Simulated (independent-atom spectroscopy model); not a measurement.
## Angle-resolved photoemission from 7.1 nm SiO₂ on Al₂O₃

Simulated: angle-resolved photoelectron peak ratio of a uniform film on a substrate, with effective attenuation lengths from TPP-2M inelastic mean free paths (nominal band gaps) corrected for elastic scattering by the single-scattering albedo, Dirac-Hartree-Slater cross sections, magic-angle geometry in the dipole approximation. Angles are from the surface normal. Film SiO₂ (2.08 g/cm³) on Al₂O₃ (3.95 g/cm³), photon energy 1253.6 eV, peaks Si 2s (film) and Al 2s (substrate).

Attenuation lengths: 2.98 nm for the film peak in the film, 3.06 nm for the substrate peak in the film and 2.39 nm in the substrate.

The ratio is R = R∞·[1 − exp(−d/(L_f cos θ))]/exp(−d/(L_s cos θ)), with L_f and L_s the first two lengths and R∞ = 0.6996 the ratio of the bulk signals, which holds the third.

```csv
emission angle (°),film/substrate ratio
0,6.47
10,6.74
20,7.62
30,9.57
40,13.9
45,18.0
50,25.3
55,39.5
```
